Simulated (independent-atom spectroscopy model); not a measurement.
**Data sheet for GdBi₂IO₄ from an independent-atom model**

Density 8.619 g/cm³ (from a cell in the Crystallography Open Database); formula mass 766 g/mol; mass fractions Gd 20.5 %, Bi 54.6 %, I 16.6 %, O 8.4 %.

**Ion backscattering.** Calculated for a thin film: kinematic factor at the mean atomic weight, Rutherford cross section in the laboratory frame with L'Ecuyer screening, area = atoms × cross section. Energy loss, isotope splitting and nuclear resonances are left out, resolution is ideal, and atoms about as light as the ion give no peak.

Conditions: 2.3 MeV ⁴He ions, scattering angle 165°.

| energy (keV) | assignment | relative intensity | kinematic factor | cross section (b/sr) |
| --- | --- | --- | --- | --- |
| 842 | O | 1.7 | 0.3659 | 0.0572 |
| 2032 | I | 20.5 | 0.8833 | 2.82 |
| 2081 | Gd | 29.8 | 0.9047 | 4.10 |
| 2133 | Bi | 100.0 | 0.9275 | 6.87 |

**Neutron scattering length density.** Calculated from tabulated bound coherent scattering lengths (real part) and cross sections, with absorption scaled as 1/v; nuclear scattering only. The compound holds a resonant absorber, so the scattering length and the 1/v rule are uncertain.

Wavelength 1.798 Å.

| Quantity | Value |
| --- | --- |
| Scattering length density | 3.73 × 10⁻⁶ Å⁻² |
| Absorption coefficient | 337 cm⁻¹ |
| Incoherent coefficient | 1.03 cm⁻¹ |
| N × coherent cross section (no crystal structure) | 0.461 cm⁻¹ |
| 1/e length, absorption and incoherent | 0.0296 mm |
| X-ray scattering length density at Cu Kα (rₑNΣf₁, Henke) | 56.9 × 10⁻⁶ Å⁻² |
